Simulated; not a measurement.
Al2HgSe4 in space group I-4 (No. 82; Al on 2d, Al on 2b, Hg on 2a, Se on 8g) at seven volumes, DFT-HSE06 with PAW potentials, shape and atoms relaxed at each. One row is withheld.

| V (Å³/atom) | P (GPa) | gap on the k-mesh (eV) |
|---|---|---|
| 23.809 | 4.23 | 2.61 |
| 24.594 | 2.58 | 2.55 |
| 25.379 | 1.18 | 2.49 |
| 26.164 | -0.01 | 2.42 |
| 26.949 | -1.01 | 2.35 |
| 27.734 | ? | ? |
| 28.519 | -2.67 | 2.14 |

Question: Fit the shown pressures and predict the withheld one.

Answer: P = (3/2)B₀(x^(7/2) − x^(5/2))[1 + (3/4)(B′ − 4)(x − 1)] with x = (V₀/V)^(2/3). Least squares on the six rows gives V₀ = 26.159 Å³/atom, B₀ = 36.9 GPa, B′ = 4.16. At V = 27.734, x = 0.9618 and P = -1.91 GPa. The run itself gave -1.90 GPa.

Question: Do the same for the gap.

Answer: A parabola in y = ln(V/V₀) gives E_g = 2.42 + (-2.6)y + (-7)y² eV; at y = 0.0585 that is 2.25 eV. The run gave 2.26 eV.

The first step of the workflow began from a Materials Project structure, measured or hypothetical; the Crystallography Open Database files this formula in space group No. 82, but the cells were not matched. Its standing as an ambient phase is unchecked. The cell was relaxed with HSE06 under the symmetry of its start; whether a distortion lowers the energy is not shown. Scalar-relativistic: spin–orbit coupling is off unless named, which matters more the heavier the elements.

Potentials: the later of the program's two PAW sets.
